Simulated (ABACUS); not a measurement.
Set-up for a self-consistent single point of TePb (Fm-3m, 2 atoms in the cell; from Materials Project mp-19717, changed as shown).

```
CELL_PARAMETERS angstrom
      0.00000     3.28176     3.28176
      3.28176     0.00000     3.28176
      3.28176     3.28176     0.00000
ATOMIC_POSITIONS crystal
  Te 0.00000 0.00000 0.00000
  Pb 0.50000 0.50000 0.50000
```

All values come from this method and carry its errors: PBE, PseudoDojo 0.5 standard norm-conserving PBE (tails mended) pseudopotentials (plane waves; ABACUS 3.10.1).

ABACUS settings:

- KPT: Gamma 8 8 8 0 0 0
- basis_type: pw
- dft_functional: PBE
- ecutwfc: 82.3 Ry
- smearing_method: gaussian
- smearing_sigma: 0.000734986 Ry
- potentials: PseudoDojo 0.5 standard norm-conserving PBE (tails mended)
- symmetry: 1
- symmetry_prec: 1e-05
- ks_solver: cg
- scf_nmax: 100
- scf_thr: 1.0e-09 Ry
- mixing_type: broyden
- mixing_beta: 0.7

Estimate, at this level of theory: gap on the k-point mesh and pressure.

The run gave:

- Gap on the k-point mesh = 0.83 eV
- Pressure = 0.01 GPa

Gaps are taken between levels on the mesh.

For comparison: a first run was changed to give this one (volume scaled by 1.01), and from it to this one the free energy stays essentially unchanged (within 1 meV/atom), the pressure goes from 0.40 to 0.01 GPa and the gap on the mesh goes from 0.809 to 0.827 eV.

Spin-orbit coupling is left out, which matters for bands and gaps with elements this heavy. The structure comes from a collection of computed structures, made at another level of theory; the collection holds predicted forms beside known ones.

Cost on one core: around 6 core-minutes (rough).

“Tails mended”: in these copies of the files the far tail of each local potential was reset to the Coulomb form.
